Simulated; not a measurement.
Theory: DFT PBE, scalar-relativistic, plane waves, PAW. Settings: cutoff 420 eV, Γ-centred meshes spaced at most about 0.3 Å⁻¹, and about 0.25 Å⁻¹ or finer for metals (2π included), Gaussian smearing. No spin polarisation.

All energies are static (0 K, no zero-point motion).

**Question.** Which of these relaxed structures of Ca₂GeN₂ is the lowest in energy?
A.

Space group Cmmm (No. 65). a = 6.394 Å, b = 8.388 Å, c = 3.278 Å, α = 90.00°, β = 90.00°, γ = 90.00°
| atom | site | symmetry | x | y | z |
| --- | --- | --- | --- | --- | --- |
| Ca | 4j | m2m | 0.5000 | 0.8401 | 0.5000 |
| Ge | 2a | mmm | 0.0000 | 0.0000 | 0.0000 |
| N | 4g | 2mm | 0.7024 | 0.0000 | 0.0000 |

B.

Space group P-3m1 (No. 164). a = 4.196 Å, b = 4.196 Å, c = 5.911 Å, α = 90.00°, β = 90.00°, γ = 120.00°
| atom | site | symmetry | x | y | z |
| --- | --- | --- | --- | --- | --- |
| Ca | 2d | 3m. | 0.3333 | 0.6667 | 0.2862 |
| Ge | 1a | -3m. | 0.0000 | 0.0000 | 0.0000 |
| N | 2c | 3m. | 0.0000 | 0.0000 | 0.6171 |

C.

Space group P-3m1 (No. 164). a = 4.162 Å, b = 4.162 Å, c = 5.438 Å, α = 90.00°, β = 90.00°, γ = 120.00°
| atom | site | symmetry | x | y | z |
| --- | --- | --- | --- | --- | --- |
| Ca | 2d | 3m. | 0.6667 | 0.3333 | 0.2958 |
| Ge | 1a | -3m. | 0.0000 | 0.0000 | 0.0000 |
| N | 2d | 3m. | 0.6667 | 0.3333 | 0.7613 |

D.

Space group P4/mmm (No. 123). a = 3.266 Å, b = 3.266 Å, c = 8.201 Å, α = 90.00°, β = 90.00°, γ = 90.00°
```csv
atom,site,symmetry,x,y,z
Ca,2h,4mm,0.5000,0.5000,0.2928
Ge,1a,4/mmm,0.0000,0.0000,0.0000
N,2e,mmm.,0.5000,0.0000,0.5000
```

**Answer.** B. The next of these, C, lies 15 meV/atom higher. B holds N–N pairs (shortest 1.38 Å) (bonds between like non-metal atoms; other contacts aren't counted). All come from invented guesses. The lowest form computed isn't among them: it has space group P-3m1 (No. 164), 24.4 Å³/atom and lies 166 meV/atom below the best shown.

The k mesh leaves some 4 meV/atom of noise in the energy of each metallic cell. Cells relaxed within their symmetry can be saddle points. Some types were kept out of the candidates beforehand, so the set may lack a known form.
